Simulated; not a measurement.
AgPt2:
```
CELL_PARAMETERS angstrom
      4.58679     0.00000     0.00000
     -2.29340     3.97228     0.00000
      0.00000     0.00000    26.00000
ATOMIC_POSITIONS crystal
  Ag 0.00000 0.00000 0.50000
  Pt 0.33333 0.66667 0.50000
  Pt 0.66667 0.33333 0.50000
```
Free-standing layer in the xy plane with vacuum along z and no interaction between images.

Relaxed with PBE. Special points in fractions of this cell's reciprocal vectors: Γ (0.000, 0.000, 0.000); M (0.500, 0.000, 0.000); K (0.333, 0.333, 0.000).

Problem. List the band energies nearest the Fermi level at these points for DFT-PBE with spin–orbit coupling with PAW potentials.

Solution. In eV from the Fermi level; about four levels below and three above (degenerate sets whole), none deeper than 8.9 eV; points with the same levels are listed once.

| k | below | above |
|---|---|---|
| Γ | -0.27 -0.27 -0.22 -0.22 | 0.14 0.14 1.64 1.64 |
| M | -0.37 -0.37 -0.17 -0.17 | 0.44 0.44 0.70 0.70 |
| K | -0.38 -0.38 -0.31 -0.31 | 0.12 0.12 0.49 0.49 |

Space group P6/mmm. The layer was typed in or built on a layer type; whether it exists free-standing was not checked. It is flat by the symmetry kept. The cell was relaxed with PBE under the symmetry of its start; its stability against distortions is not shown here. No spin polarisation was allowed.

Potentials: the later of the program's two PAW sets.
